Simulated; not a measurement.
# SnTeSe: competing structures

Computed with DFT PBE, scalar-relativistic, plane waves, PAW. All cells share a 420 eV cutoff and Γ-centred k meshes spaced at most about 0.3 Å⁻¹ (about 0.25 or finer for metals, 2π included). No spin polarisation.

Energies over the elements count from the elements' standard structures at the same level, with no fitted energy shifts. The references include grey tin.

These are static total energies at zero pressure. Only the structures computed here compete, so a lower one can exist. No dispersion correction is applied, so the spacing and binding between layers, chains or molecules are poorly described (P4/nmm), and this can change margins and order among such cells. These runs have no spin–orbit coupling, which can matter for Te. The zero gap of P-6m2 at 26.8 Å³/atom may come from the functional, which often closes small gaps. The reference forms of Se and Te are held partly by dispersion forces, which this level lacks.

Invented guesses were relaxed alike, and ends that match in structure were merged. ΔE counts from the first row. Coordination counts Se or Te atoms around Sn (for each partner element, those within 1.25 times its shortest distance or 1.15 times the sum of covalent radii, where it is the nearest in units of that sum or under 1.3; the shortest distance is added where it exceeds 1.18 times the sum of covalent radii). The ends were matched against large subsets of the Crystallography Open Database and the Materials Project, so a missing match doesn't prove that a structure is unreported.

| # | reached from | type and space group | atoms | Å³/atom | coordination | ΔE (meV/atom) | gap on mesh (eV) | in databases |
| --- | --- | --- | --- | --- | --- | --- | --- | --- |
| 1 | HfGeSe type (P4/nmm) | P4/nmm (No. 129) | 6 | 30.8 | Sn 5 | 0 | 0.00 | no match |
| 2 | CeCuSi type (P6_3/mmc) | P6_3/mmc (No. 194) | 6 | 26.7 | Sn 11 | 267 | 0.00 | no match |
| 3 | random cell | P-6m2 (No. 187) | 3 | 27.5 | Sn 6 from 3.3 Å | 302 | 0.00 | no match |
| 4 | HoZnSi type (P-6m2) | P-6m2 (No. 187) | 3 | 26.8 | Sn 9 | 363 | 0.00 | no match |

The lowest: Space group P4/nmm (No. 129), tetragonal, a = 4.277 Å, c = 10.094 Å. Around Sn lie 1 Se at 2.75 Å and 4 Se at 3.03 Å; Te has 4 Te at 3.02 Å; around Se lie 1 Sn at 2.75 Å and 4 Sn at 3.03 Å. Its energy over the elements is −0.24 eV/atom. Whether it is stable depends on the other phases of the system, which aren't compared here. An observed structure of this formula, if there is one, may be missing.

```cif
data_structure
_symmetry_space_group_name_H-M 'P4/nmm:1'
_symmetry_Int_Tables_number 129
_cell_length_a 4.2773
_cell_length_b 4.2773
_cell_length_c 10.0942
_cell_angle_alpha 90.000
_cell_angle_beta 90.000
_cell_angle_gamma 90.000
_cell_volume 184.68
loop_
_atom_site_label
_atom_site_type_symbol
_atom_site_symmetry_multiplicity
_atom_site_Wyckoff_symbol
_atom_site_fract_x
_atom_site_fract_y
_atom_site_fract_z
_atom_site_occupancy
Sn1 Sn 2 c 0.00000 0.50000 0.35760 1
Te1 Te 2 a 0.00000 0.00000 0.00000 1
Se1 Se 2 c 0.00000 0.50000 0.63018 1
```

The second: Space group P6_3/mmc (No. 194), hexagonal, a = 5.546 Å, c = 6.015 Å. Sn has 2 Se at 3.01 Å, 3 Se at 3.20 Å and 6 Te at 3.54 Å; around Te lie 2 Te at 3.01 Å, 6 Se at 3.54 Å and 6 Sn at 3.54 Å; Se is surrounded by 2 Sn at 3.01 Å, 3 Sn at 3.20 Å and 6 Te at 3.54 Å. Counting Se or Te atoms around Sn, the first has Sn 5 and the second has Sn 11. The first holds Te–Te nets (shortest 3.02 Å); the second holds Te–Te chains (shortest 3.01 Å). Cells relaxed within their symmetry can be saddle points.

```xyz
6
Lattice="5.5460 0.0000 0.0000 -2.7730 4.8030 0.0000 0.0000 0.0000 6.0154" Properties=species:S:1:pos:R:3 pbc="T T T"
Sn    2.7730    1.6010    1.5038
Sn    0.0000    3.2020    4.5115
Te    0.0000    0.0000    3.0077
Te    0.0000    0.0000    0.0000
Se    0.0000    3.2020    1.5038
Se    2.7730    1.6010    4.5115
```

Some candidate types were left out of the draw beforehand, so a known form may be missing.
